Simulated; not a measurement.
## RaTe in the CrB-type structure

Method: PBE, scalar-relativistic; no spin polarisation; PAW, 600 eV, Γ-centred 6×6×4 mesh, 0.05 eV Gaussian smearing. The datasets are the program's generated set soft_2.

```
Ra Te
1.0
     2.33205   -6.81578    0.00000
     2.33205    6.81578    0.00000
     0.00000    0.00000    5.59450
Ra Te
2 2
Direct
  0.88016 0.11984 0.25000
  0.11984 0.88016 0.75000
  0.61844 0.38156 0.25000
  0.38156 0.61844 0.75000
```

This is a trial structure: the heavier alkaline earths' oxides and chalcogenides take the rock-salt structure.

Problem. Which orbitals make up the states within about 0.6 eV of the valence edge?

Solution. Te 5p 97 % (shares among the projected shells); the gap is 1.68 eV. The projected shells catch only 19 % of the states at the conduction edge, which lie mostly on empty orbitals that aren't projected.

Density of states (tetrahedra, averaged over 0.4 eV; states/eV per cell of 4 atoms; energy in eV from the Fermi level; projections on Löwdin-orthogonalised atomic orbitals, summed over sites):

```csv
E,total,Te 5p,Ra 7s,Te 5s,Ra 6p,Ra 6s
-3.65,0.0,0.0,0.0,0.0,0.0,0.0
-3.25,0.8,0.5,0.2,0.0,0.0,0.0
-2.85,3.5,2.6,0.7,0.0,0.0,0.0
-2.45,6.2,5.2,0.6,0.0,0.1,0.0
-2.05,5.4,4.9,0.1,0.0,0.1,0.0
-1.65,5.8,5.2,0.1,0.0,0.1,0.0
-1.25,7.9,7.3,0.1,0.0,0.1,0.0
-0.85,0.5,0.5,0.0,0.0,0.0,0.0
-0.45,0.0,0.0,0.0,0.0,0.0,0.0
-0.05,0.0,0.0,0.0,0.0,0.0,0.0
0.35,0.0,0.0,0.0,0.0,0.0,0.0
0.75,0.0,0.0,0.0,0.0,0.0,0.0
1.15,0.6,0.0,0.1,0.0,0.0,0.0
1.55,2.8,0.1,0.4,0.0,0.0,0.0
1.95,4.4,0.2,0.5,0.1,0.0,0.0
2.35,4.1,0.2,0.6,0.1,0.0,0.0
2.75,4.1,0.2,0.8,0.1,0.0,0.0
3.15,5.8,0.3,1.0,0.1,0.0,0.0
3.55,4.9,0.2,0.5,0.0,0.0,0.0
3.95,6.0,0.2,0.4,0.0,0.0,0.0
4.35,7.0,0.2,0.4,0.0,0.0,0.0
4.75,5.1,0.2,0.3,0.0,0.0,0.0
5.15,5.0,0.2,0.3,0.0,0.0,0.0
5.55,5.3,0.1,0.3,0.0,0.0,0.0
5.95,5.9,0.2,0.3,0.0,0.0,0.0
```

Formal charges Ra²⁺, Te²⁻ balance and leave closed shells on every ion, so a band insulator is expected, and the gap is 1.68 eV.

Semilocal functionals underestimate band gaps, commonly by a third or more. Scalar-relativistic only: spin–orbit splittings of the heavy atoms' levels are missing.

Timing: the PBE single point behind this (4 atoms in its input) took 73 s on 2 threads of Intel Xeon 6975P-C (Granite Rapids). Launch command: `dft run input.yaml --threads 2 --pin off --max-ram 3072MiB --backend cpu --events-out ev --progress --plain --runs-dir out`. The host was shared with other jobs. The program was a development build.
